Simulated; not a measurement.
Polymorphs of Cs, each relaxed with DFT-PBEsol with PAW potentials:

A: hcp (Mg type) (P6_3/mmc)
a = b = 5.3404 Å, c = 8.8263 Å, α = β = 90.00°, γ = 120.00°

| atom | site | symmetry | x | y | z |
|---|---|---|---|---|---|
| Cs | 2c | -6m2 | 0.3333 | 0.6667 | 0.2500 |

B: I4_1/amd
a = 5.0230 Å, b = 5.0230 Å, c = 18.1877 Å, α = 90.00°, β = 90.00°, γ = 90.00°

| atom | site | symmetry | x | y | z |
|---|---|---|---|---|---|
| Cs | 4b | -4m2 | 0.0000 | 0.0000 | 0.5000 |

C: bcc (W type) (Im-3m)
a = b = c = 6.0116 Å, α = β = γ = 90.00°

```json
[
 {"atom": "Cs", "site": "2a", "symmetry": "m-3m", "x": "0.0000", "y": "0.0000", "z": "0.0000"}
]
```

Put the candidates in order of energy per atom at 0 K, lowest first, for PBEsol, and say which are too close to be ordered safely.

A (+0 meV/atom) and C (+7 meV/atom), too close to be ordered safely, then B (+59 meV/atom)

Not the usual ambient phase: A; B. All cells were relaxed under the symmetry of their starts (and spin orders); stability against distortions was not tested throughout. Scalar-relativistic: spin–orbit coupling is off unless named, which matters more the heavier the elements.

Energies hold the estimated change up to a 700 eV cutoff; steps of a few meV lie near the error of the meshes. That holds for A against C, run on k-meshes of 9×9×5 and 10×10×10 with Gaussian smearing of 0.1 eV, so their order here is no evidence that hcp lies below bcc.

Potentials: the earlier of the program's two PAW sets. The files were generated under PBE; for other functionals the program regenerates the frozen cores, and for LDA and PBEsol the local potential too.
